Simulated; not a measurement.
Input:

ZnCdSe₂:
```
CELL_PARAMETERS angstrom
      4.12113     0.00000     0.00000
      0.00000     4.12113     0.00000
      0.00000     0.00000     5.91038
ATOMIC_POSITIONS crystal
  Zn 0.50000 0.50000 0.50000
  Cd 0.00000 0.00000 0.00000
  Se 0.00000 0.50000 0.72673
  Se 0.50000 0.00000 0.27327
```

This is the PBEsol-relaxed structure.

Q: All from DFT-PBEsol with PAW potentials, unless another level is named. Predict the static dielectric constant ε0 (ions relaxed, cell fixed).

A: 11.2 (xx = yy), 10.8 (zz).

Q: What about the electronic dielectric constant ε∞ (DFPT)?

A: 7.85 (xx = yy), 7.80 (zz).

Q: Predict the Born charges (a third of the trace).

A: Zn +2.08, Cd +2.20, Se -2.14 e.

Space group P-4m2. The first step of the workflow began from a Materials Project structure, measured or hypothetical; the Crystallography Open Database copy checked does not list it. Its standing as an ambient phase is unchecked. Symmetry was held in the PBEsol relaxation; of distortions, only those at the zone centre were tested. Scalar-relativistic: spin–orbit coupling is off unless named, which matters more the heavier the elements.

Potentials: the later of the program's two PAW sets.
